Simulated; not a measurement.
Input file for the program:

Input:
```yaml
crystal:
  lattice:
    - [2.5123124942, 0.0, 0.0]
    - [-1.2561562471, 2.1757264422, 0.0]
    - [0.0, 0.0, 12.3917351903]
  atoms:
    - { symbol: C, position: [0.6666666667, 0.3333333333, 0.354942388] }
    - { symbol: C, position: [0.3333333333, 0.6666666667, 0.645057612] }
    - { symbol: C, position: [0.3333333333, 0.6666666667, 0.854942388] }
    - { symbol: C, position: [0.6666666667, 0.3333333333, 0.145057612] }
    - { symbol: C, position: [0.6666666667, 0.3333333333, 0.0207631137] }
    - { symbol: C, position: [0.3333333333, 0.6666666667, 0.9792368863] }
    - { symbol: C, position: [0.3333333333, 0.6666666667, 0.5207631137] }
    - { symbol: C, position: [0.6666666667, 0.3333333333, 0.4792368863] }
    - { symbol: C, position: [0.0, 0.0, 0.6868326697] }
    - { symbol: C, position: [0.0, 0.0, 0.3131673303] }
    - { symbol: C, position: [0.0, 0.0, 0.1868326697] }
    - { symbol: C, position: [0.0, 0.0, 0.8131673303] }
kpoints:
  mp_grid: { grid: [13, 13, 3] }
  band_path:
    path:
      - [[0.0, 0.0, 0.0], [0.5, 0.0, 0.0], [0.3333333333, 0.3333333333, 0.0], [0.0, 0.0, 0.0], [0.0, 0.0, 0.5], [0.5, 0.0, 0.5], [0.3333333333, 0.3333333333, 0.5], [0.0, 0.0, 0.5]]  # Γ-M-K-Γ-A-L-H-A
      - [[0.5, 0.0, 0.5], [0.5, 0.0, 0.0]]  # L-M
      - [[0.3333333333, 0.3333333333, 0.5], [0.3333333333, 0.3333333333, 0.0]]  # H-K
      - [VBM, CBM]
    npoints: 12
hamiltonian:
  xc: r2scan
  pseudopotentials: { kind: paw }
scf:
  n_extra_bands: 24
  convergence: { dr2_threshold: 0.0000000001 }
  occupations: { method: fixed }
checkpoint: { write: static.run }
output:
  forces: true
  stress: true
  eigenvalues: true
  cutoff_correction: 700 eV
  dos:
    e_range: [-15.0, 12.0]
    de: 0.05
    nscf_kmesh: { grid: [19, 19, 4] }
    projected: { site_lists: { cell: [C] } }
```

Output (shortened):

```
Pseudopotential: C, paw, valence charge 4
Functional definition: r2SCAN
Crystal: 12 atoms, lattice volume = 67.735 Å³
Basis set: ecut = 500 eV, 1719 PW (Γ), exchange–correlation on 80×80×384 points (64 copies of the dense FFT grid, shifted against one another)
Bands: 48, of which v1, the nominal top of the filled ones, is band 24 counted from 1 (23 counted from 0)
Symmetry: 24 space group operations
Space group: P63/mmc (ITA 194), of the structure as read, at distance tolerance 4.1e-5 Å
k-points: 42 of 507
SCF iter   1: F=—  HF=-3018.249711 eV  |F-HF|=—  |Δ(HF+E_count)|=         —  Δρ=9.37e-3  dr2=1.93e-2  dr2_τ=2.31e0  ethr=1.77e-3  ⟨swp⟩=4.6  Hψ=7387  notcnv=0  defer=903
preconditioner: auto → none
SCF iter   2: F=—  HF=-3018.587635 eV  |F-HF|=—  |Δ(HF+E_count)|=   3.38e-1  Δρ=5.79e-3  dr2=7.25e-3  dr2_τ=4.13e-4  ethr=4.01e-5  ⟨swp⟩=2.8  Hψ=3504  notcnv=0  defer=919
SCF iter   3: F=—  HF=-3018.590252 eV  |F-HF|=—  |Δ(HF+E_count)|=   2.62e-3  Δρ=2.08e-3  dr2=9.88e-3  dr2_τ=3.63e-4  ethr=1.51e-5  ⟨swp⟩=3.0  Hψ=2377  notcnv=0  defer=924
SCF iter   4: F=—  HF=-3018.587655 eV  |F-HF|=—  |Δ(HF+E_count)|=   2.60e-3  Δρ=6.10e-4  dr2=1.09e-4  dr2_τ=1.57e-5  ethr=1.51e-5  ⟨swp⟩=2.4  Hψ=2016  notcnv=0  defer=923
SCF iter   5: F=—  HF=-3018.587654 eV  |F-HF|=—  |Δ(HF+E_count)|=   1.19e-6  Δρ=9.67e-5  dr2=2.64e-6  dr2_τ=3.33e-7  ethr=2.27e-7  ⟨swp⟩=2.1  Hψ=2086  notcnv=0  defer=831
SCF iter   6: F=—  HF=-3018.587655 eV  |F-HF|=—  |Δ(HF+E_count)|=   1.25e-6  Δρ=3.23e-5  dr2=2.72e-7  dr2_τ=4.38e-8  ethr=5.49e-9  ⟨swp⟩=2.4  Hψ=2885  notcnv=0  defer=746
SCF iter   7: F=—  HF=-3018.587655 eV  |F-HF|=—  |Δ(HF+E_count)|=   4.19e-8  Δρ=5.27e-6  dr2=4.96e-9  dr2_τ=1.18e-9  ethr=5.66e-10  ⟨swp⟩=2.2  Hψ=2109  notcnv=0  defer=746
SCF iter   8: F=—  HF=-3018.587655 eV  |F-HF|=—  |Δ(HF+E_count)|=   7.13e-9  Δρ=2.59e-6  dr2=1.30e-9  dr2_τ=1.19e-10  ethr=1.03e-11  ⟨swp⟩=2.0  Hψ=2279  notcnv=0  defer=746
SCF iter   9: F=-3018.587655 eV  HF=-3018.587655 eV  |F-HF|=9.09e-13  |Δ(HF+E_count)|=  4.03e-10  Δρ=1.94e-7  dr2=1.06e-11  dr2_τ=7.28e-13  ethr=1.00e-12  ⟨swp⟩=10.3  Hψ=12513  notcnv=0
SCF 1 converged in 9 iterations: F = -3018.587655 eV  dr2 = 1.06e-11
NSCF: frozen V_eff on 28 k-points
NSCF: frozen V_eff on 28 k-points
NSCF: frozen V_eff on 28 k-points
NSCF: frozen V_eff on 12 k-points
NSCF: frozen V_eff on 12 k-points
NSCF: frozen V_eff on 6 k-points
NSCF: frozen V_eff on 12 k-points
NSCF: frozen V_eff on 12 k-points
NSCF: frozen V_eff on 6 k-points
NSCF: frozen V_eff on 9 k-points
NSCF: frozen V_eff on 9 k-points
NSCF: frozen V_eff on 3 k-points
NSCF: frozen V_eff on 124 k-points
NSCF: frozen V_eff on 120 k-points
SCF converged after 9 iterations
Free energy (F): -3018.587655 eV
Harris-Foulkes:  -3018.587655 eV  (|F-HF|=9.09e-13)
Internal energy: -3018.587655 eV  (E = F + TS)
E sigma→0 (E₀):  -3018.587655 eV
Estimated correction to a cutoff of 700 eV: -0.023232 eV
Fermi energy:    13.469386 eV
--- Per-component energies (eV) ---
  E_band       = 184.240908
  E_kinetic    = 1106.813610
  E_local      = -726.804112  (includes V_loc(G=0)·N_el)
  E_nonlocal   = 315.556817
  E_hartree    = 160.645564
  E_xc         = -575.735701
  E_vxc        = -795.611041  (∫ρ·V_xc dr)
  E_paw        = -1208.761226  (= ΣΔE_a)
  E_vpaw       = -78.987702  (= ΣTr[D̂ρ^β])
  E_aug_tail   = 0.000051  (compensation charges beyond the density's cutoff)
  E_vtau       = 41.982138  (kinetic-family band-sum trace: ∫τ·v_τ [+ j·A + Jᵃ·Aᵃ] dr)
  E_ewald      = -2090.005373
  E_core_change = -0.297285  (= ΣΔE_core)
  E_smearing   =  0.000000  (= −TS)
  E_closure    = 0.000000  (closes the sum)
  Σ components = -3018.587655   (vs F -3018.587655, Δ=0.00e0)
  [band-id]    e_kinetic+e_local+e_nonlocal+2·e_hartree+e_vxc+e_vpaw+e_augmentation_tail+e_vtau = 184.240889   (vs E_band 184.240908, Δ=-1.89e-5)
--- Forces (eV/Å), atoms counted from 1 ---
  atom   1  C      0.00000000     0.00000000    -0.00142817
  atom   2  C      0.00000000     0.00000000     0.00142817
  atom   3  C      0.00000000     0.00000000    -0.00142817
  atom   4  C      0.00000000     0.00000000     0.00142817
  atom   5  C      0.00000000     0.00000000    -0.00112250
  atom   6  C      0.00000000     0.00000000     0.00112250
  atom   7  C      0.00000000     0.00000000    -0.00112250
  atom   8  C      0.00000000     0.00000000     0.00112250
  atom   9  C      0.00000000     0.00000000    -0.00048693
  atom  10  C      0.00000000     0.00000000     0.00048693
  atom  11  C      0.00000000     0.00000000    -0.00048693
  atom  12  C      0.00000000     0.00000000     0.00048693
  max |Σ_I F_I| component: 7.40e-17 eV/Å
--- Stress (GPa, compression-positive) ---
        0.017457       0.000000       0.000000
        0.000000       0.017457       0.000000
        0.000000       0.000000      -0.008888
  P = ⅓ Tr σ = 0.0087 GPa (0.087 kbar)
--- Band table (eV; the first three rows and the last of 42) ---
  k-point 0: bands = ["-9.3741", "-8.6200", "-8.5344", "-6.2811", "-6.2130", "-3.4777", "-0.7105", "3.3394", "3.4270", "9.2914", "9.3225", "10.3911", "10.3911", "10.9129", "10.9129", "10.9634", "10.9634", "12.3191", "12.3191", "12.4261", "12.4261", "13.3133", …
  k-point 1: bands = ["-9.2855", "-9.0204", "-7.9618", "-7.1825", "-5.1854", "-4.0987", "0.0601", "1.5921", "5.3112", "7.3102", "10.4530", "10.4530", "10.6369", "10.6369", "11.1798", "11.3438", "11.3438", "11.8316", "11.8316", "12.6815", "12.9010", "12.9010", …
  k-point 2: bands = ["-9.2210", "-8.4678", "-8.3826", "-6.1329", "-6.0655", "-3.3400", "-0.5716", "3.4488", "3.5364", "9.2887", "9.3215", "9.5975", "10.0411", "10.1629", "10.1975", "10.6129", "10.6291", "11.6175", "11.7404", "12.0824", "12.1534", "12.8050", …
  k-point 41: bands = ["-2.5335", "-2.3410", "-1.6597", "-1.3206", "-1.0423", "-1.0420", "0.8003", "0.8978", "1.2656", "1.3275", "2.0191", "2.2238", "3.2906", "3.6350", "4.2116", "4.5032", "5.2124", "5.2436", "6.6762", "7.1978", "7.8552", "8.2277", "8.3341", …
```

Cost: around 100 core-seconds (rough) on shared cores.

Space group P6_3/mmc. The first step of the workflow began from a Materials Project structure, measured or hypothetical. Its sites differ from those of the usual phase in this space group: another stacking or structure type. The cell was relaxed with r²SCAN under the symmetry of its start; phonons on a q-mesh show no instability.

Potentials: the later of the program's two PAW sets.

The program is a plane-wave DFT code.
